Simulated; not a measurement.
MgCdS2 in space group P3m1 (No. 156; Cd on 1b, S on 1b, Mg on 1c, S on 1c) under volume change, DFT-PBE with PAW potentials, shape and atoms relaxed at each volume.

```
V (Å³/atom)  E − E(relaxed) (meV/atom)  P (GPa)  gap on the k-mesh (eV)
-----------  -------------------------  -------  ----------------------
22.349                            39.5     6.22                    2.19
23.086                               …        …                       …
23.822                               …        …                       …
24.559                             0.0     0.00                    1.92
25.296                             3.5    -1.50                    1.83
26.033                            13.5    -2.78                    1.75
26.769                            28.8    -3.87                    1.67
```

Question: What belongs in the gaps?

Answer: 
- 23.086, E − E(relaxed) (meV/atom): 16.6
- 23.086, P (GPa): 3.81
- 23.086, gap on the k-mesh (eV): 2.10
- 23.822, E − E(relaxed) (meV/atom): 3.9
- 23.822, P (GPa): 1.75
- 23.822, gap on the k-mesh (eV): 2.01

Question: What does a third-order Birch–Murnaghan fit give for V₀, B₀ and B′?

Answer: V₀ = 24.56 Å³/atom, B₀ = 54.0 GPa, B′ = 4.3.

Question: How does the gap respond to pressure near equilibrium?

Answer: dE_g/d ln V ≈ -2.9 eV, so dE_g/dP = −(dE_g/d ln V)/B₀ ≈ 54 meV/GPa (for the gap sampled on this mesh).

The start of the workflow was typed in or built on a structure type; neither database checked (COD, Materials Project) lists it. Whether it is the stable phase at ambient conditions was not checked. Symmetry was held in the PBE relaxation; its stability against distortions is not shown here. The volume moved by 27 % from the start of the relaxation. Scalar-relativistic: spin–orbit coupling is off unless named, which matters more the heavier the elements.

Potentials: the earlier of the program's two PAW sets.
